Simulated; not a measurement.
**BaTiGe₂N₆: settings compared**

The input file (plane waves):

```yaml
crystal:
  lattice:
    - [2.696931, 4.671221, 0.0]
    - [-2.696931, 4.671221, 0.0]
    - [-2.696931, 1.55707, 5.867626]
  atoms:
    - { symbol: Ba, position: [0.0, 0.0, 0.0] }
    - { symbol: Ti, position: [0.5, 0.0, 0.5] }
    - { symbol: Ge, position: [0.7658, 0.4684, 0.2974] }
    - { symbol: Ge, position: [0.2342, 0.5316, 0.7026] }
    - { symbol: "N", position: [0.0767, 0.2869, 0.2905] }
    - { symbol: "N", position: [0.6364, 0.7862, 0.2905] }
    - { symbol: "N", position: [0.5774, 0.3459, 0.2905] }
    - { symbol: "N", position: [0.9233, 0.7131, 0.7095] }
    - { symbol: "N", position: [0.3636, 0.2138, 0.7095] }
    - { symbol: "N", position: [0.4226, 0.6541, 0.7095] }
  symmetry: { tolerance: 0.0003 }
kpoints:
  mp_grid: { grid: [4, 4, 4], shift: [0, 0, 0] }
magnetization:
  spin_polarized: false
scf:
  occupations: { method: fermi_dirac }
hamiltonian:
  pseudopotentials: { kind: paw }
  xc: r2scan
basis:
  ecutwfc: 500
output:
  forces: true
  stress: true
  eigenvalues: true
  write_density: true
  write_potential: true
  elf: true
  volumetric_format: npy
```

The command:

```bash
dft run input.yaml --threads 1 --pin off --max-ram 2560MiB --backend cpu --events-out ev --progress --plain --runs-dir out
```

Origin of the cell: a known structure type with other elements, at an estimated volume, so it need not be a known compound.

The smearing width isn't typed, so it takes its default of 0.1 eV.

Output of this run (shortened):

```
SCF iter   1: F=—  HF=-19367.594621 eV  Δρ=1.67e-2  dr2=5.53e-1  dr2_τ=1.11e0  defer=25
SCF iter   2: F=—  HF=-19368.011834 eV  Δρ=3.27e-2  dr2=2.42e0  dr2_τ=1.17e-1  defer=37  recentre
SCF iter   3: F=—  HF=-19367.664732 eV  Δρ=6.38e-3  dr2=8.67e-2  dr2_τ=1.52e-3  defer=31
SCF iter   4: F=—  HF=-19367.648643 eV  Δρ=5.74e-4  dr2=4.56e-4  dr2_τ=6.72e-5  defer=29
SCF iter   5: F=—  HF=-19367.648606 eV  Δρ=2.99e-4  dr2=1.61e-4  dr2_τ=9.04e-6  defer=29
SCF iter   6: F=—  HF=-19367.648608 eV  Δρ=7.82e-5  dr2=1.17e-5  dr2_τ=4.61e-7  defer=29
SCF iter   7: F=—  HF=-19367.648674 eV  Δρ=2.27e-5  dr2=8.64e-7  dr2_τ=4.51e-8  defer=29
SCF iter   8: F=-19367.648674 eV  HF=-19367.648674 eV  Δρ=3.46e-6  dr2=1.14e-8  dr2_τ=1.22e-9
SCF 1 converged in 8 iterations: F = -19367.648674 eV  dr2 = 1.14e-8
SCF converged after 8 iterations
Free energy (F): -19367.648674 eV
Harris-Foulkes:  -19367.648674 eV  (|F-HF|=9.24e-9)
Internal energy: -19367.424653 eV  (E = F + TS)
E sigma→0 (E₀):  -19367.536664 eV
Entropy (-TS):   -0.224021 eV (-22.402 meV/atom)
Fermi energy:    7.228485 eV
--- Per-component energies (eV) ---
  E_band       = -625.224844
  E_kinetic    = 1477.222416
  E_local      = -9033.166365  (includes V_loc(G=0)·N_el)
  E_nonlocal   = 1202.457013
  E_hartree    = 3797.054343
  E_xc         = -754.060811
  E_vxc        = -936.997684  (∫ρ·V_xc dr)
  E_paw        = -11152.479883  (= ΣΔE_a)
  E_vpaw       = -984.738963  (= ΣTr[D̂ρ^β])
  E_aug_tail   = 0.000215  (compensation charges beyond the density's cutoff)
  E_vtau       = 55.892882  (kinetic-family band-sum trace: ∫τ·v_τ [+ j·A + Jᵃ·Aᵃ] dr)
  E_ewald      = -4901.919620
  E_core_change = -2.531960  (= ΣΔE_core)
  E_smearing   = -0.224021  (= −TS)
  Σ components = -19367.648674   (vs F -19367.648674, Δ=0.00e0)
--- Forces (eV/Å), atoms counted from 1 ---
  atom   1  Ba     0.000000     0.000000     0.000000
[… 4 lines left out …]
  atom   6  N    -15.775829    11.369181    -0.176331
  atom   7  N     -1.958085   -19.346859    -0.176341
  atom   8  N    -17.733914    -7.977678     0.176332
  atom   9  N     15.775829   -11.369181     0.176331
  atom  10  N      1.958085    19.346859     0.176341
  max |Σ_I F_I| component: 2.22e-16 eV/Å
--- Stress (GPa, compression-positive) ---
       86.254543       0.000003       0.000000
       -0.000003      86.254543       0.000028
       -0.000000       0.000028      -4.754639
  P = ⅓ Tr σ = 55.9181 GPa (559.181 kbar)
```

The same input was run again with these changes:

1. `crystal.symmetry` { tolerance: 0.0003 } → { detect: false }; `hamiltonian.hubbard` default → { sites: [{ species: Ti, l: d, u_eff: 1.0 }], double_counting: amf }
2. `scf.occupations.method` fermi_dirac → cold; `scf.occupations.width` default → 0.025; `accuracy` default → medium; typed moments: none
3. `scf.n_extra_bands` default → 2; `hamiltonian.xc` r2scan → rpbe
4. `kpoints.mp_grid.grid` [4, 4, 4] → [1, 1, 1]; `scf.max_iter` default → 60

| run | end | SCF iterations | P (GPa) | max force component (eV/Å) | moment (μB) | ΔE(σ→0) (meV/atom) |
| --- | --- | --- | --- | --- | --- | --- |
| base | converged | 8 | 55.92 | 19.347 | – | 0 |
| 1 | converged | 15 | 55.90 | 19.347 | – | – |
| 2 | converged | 9 | 55.83 | 19.355 | – | -1.07 |
| 3 | converged | 8 | 62.26 | 19.835 | – | – |
| 4 | converged | 11 | 56.64 | 18.423 | – | 259.86 |

Energies are compared only where functional, datasets, charge and starting cell are the same.

Not properties of the system: run 4 (one k-point for a small cell).

Caveats of the base run: no moments, though an odd count or open d shells may carry them; the given cell is far from equilibrium, with atoms too close or a volume far off; the k mesh is coarse if the cell is a metal.

Run 3: forces of this functional can be a tenth off on datasets made under PBE.

The base run ran for 16 s on 1 thread of Intel(R) Xeon(R) Platinum 8488C (Sapphire Rapids), on a shared host, peak memory 0.88 GiB, from the program's own first density.
